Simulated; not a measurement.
A generated cell, not matched to a known phase here, of NaLiCuS2: P3m1 (No. 156), hP5; a = 3.8128 Å, b = 3.8128 Å, c = 6.7074 Å, α = 90.00°, β = 90.00°, γ = 120.00°; Na 1b (0.333, 0.667, 0.986); Li 1c (0.667, 0.333, 0.629); Cu 1a (0.000, 0.000, 0.385); S 1c (0.667, 0.333, 0.274); S 1a (0.000, 0.000, 0.726). The numbers are results of PBEsol (plane waves to 420 eV, PAW, scalar-relativistic), not measurements. Element references, the lowest calculated here: S (Fddd), Li (Fm-3m, not the ambient form), Cu (Fm-3m), Na (P6₃/mmc, not the ambient form).

### Question
Estimate the formation energy of this P3m1 form of NaLiCuS2 from the elements that PBEsol returns for this input.

### Answer
-0.80 eV/atom.

A lower structure of this composition may exist.

Static energies, no anion corrections, no zero-point energy. Values are rounded to 0.01 eV/atom. Not shown to be the ambient phase of their composition (a lower form may be missing, and a cell relaxed within its start's symmetry can be a saddle point): NaLiCuS2 (P3m1). The compounds carry no spin polarisation. The relaxed primitive cell holds an odd number of electrons. A magnetic state may lie lower.
